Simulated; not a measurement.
Relaxed CaTiO3 (cubic perovskite):

```
CELL_PARAMETERS angstrom
      3.88239     0.00000     0.00000
      0.00000     3.88239     0.00000
      0.00000     0.00000     3.88239
ATOMIC_POSITIONS crystal
  Ca 0.00000 0.00000 0.00000
  Ti 0.50000 0.50000 0.50000
  O  0.00000 0.50000 0.50000
  O  0.50000 0.50000 0.00000
  O  0.50000 0.00000 0.50000
```

Scan: atom 5 (O, nearest neighbour Ti at 1.941 Å; its periodic images, 3.9 Å or more away, move with it) is displaced along Cartesian [111], direction (0.577, 0.577, 0.577) in Cartesian axes, by s. The other atoms stay.

Calculation: PBE (plane waves to 420 eV, PAW, scalar-relativistic). k mesh 7×7×7 (Γ-centred), Fermi-Dirac smearing 0.05 eV. E stands for the smeared free energy. CaTiO3 is run without spin polarisation. CaTiO3 was relaxed with its symmetry unable to fall. The PAW data are the program's earlier set. This is a high-temperature form of CaTiO3. The zero of ΔE is the undisplaced structure.

| s (Å) | ΔE (meV/cell) |
|---|---|
| -0.390 | 520 |
| -0.312 | 324 |
| -0.234 | 178 |
| -0.156 | withheld |
| -0.078 | 19 |
| 0.000 | 0 |
| 0.078 | 19 |
| 0.156 | withheld |
| 0.234 | 178 |
| 0.312 | 324 |
| 0.390 | 520 |

Q: Fit an even polynomial form (powers 2, 4) to the given rows and predict ΔE at s = 0.156.

A: Least squares on the 9 given rows: ΔE = (3161)·s² + (1699)·s⁴, in meV/cell with s in Å; root-mean-square residual 0.2 meV/cell. At 0.156 the fit gives 78 meV/cell; the calculation gives 78 meV/cell, the same to the digits shown. The quadratic term alone would give 77 meV/cell.

(For displaced atoms, the force is minus the slope of the energy, and its curvature is a force constant, which sets phonon frequencies.)
